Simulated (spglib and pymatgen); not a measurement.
## SiSe$_{2}$ structure problem

The cell below is in an arbitrary setting: basis, origin, orientation and order of atoms are not standard.

```
CELL_PARAMETERS angstrom
      0.00000    10.02044    -5.87090
     -6.22403     0.00000     0.00000
     -9.33604     5.01022     2.93545
ATOMIC_POSITIONS crystal
  Se 0.68668 0.26014 0.41666
  Se 0.43668 0.91658 0.91666
  Se 0.18668 0.76014 0.41666
  Se 0.31603 0.87209 0.67536
  Se 0.81603 0.37209 0.67536
  Se 0.93668 0.41658 0.91666
  Se 0.56603 0.02853 0.17536
  Se 0.06603 0.52853 0.17536
  Si 0.50136 0.26934 0.54601
  Si 0.25136 0.51934 0.04601
  Si 0.00136 0.76934 0.54601
  Si 0.75136 0.01934 0.04601
```

Problem. Find the space group, the conventional cell and the occupied Wyckoff positions.

Solution. Orthorhombic, point group mmm, Pearson symbol oI12; the primitive cell holds 6 atoms. Sites, in one of the equivalent choices of origin:

Space group Ibam (No. 72); a = 6.224 Å, b = 10.020 Å, c = 5.871 Å, α = 90.00°, β = 90.00°, γ = 90.00°

```csv
atom,site,symmetry,x,y,z
Si,4a,222,0.0000,0.0000,0.2500
Se,8j,..m,0.2032,0.1206,0.0000
```

Structure: Materials Project mp-568264, relaxed with DFT. (spglib and pymatgen; tolerance 0.01 Å.)
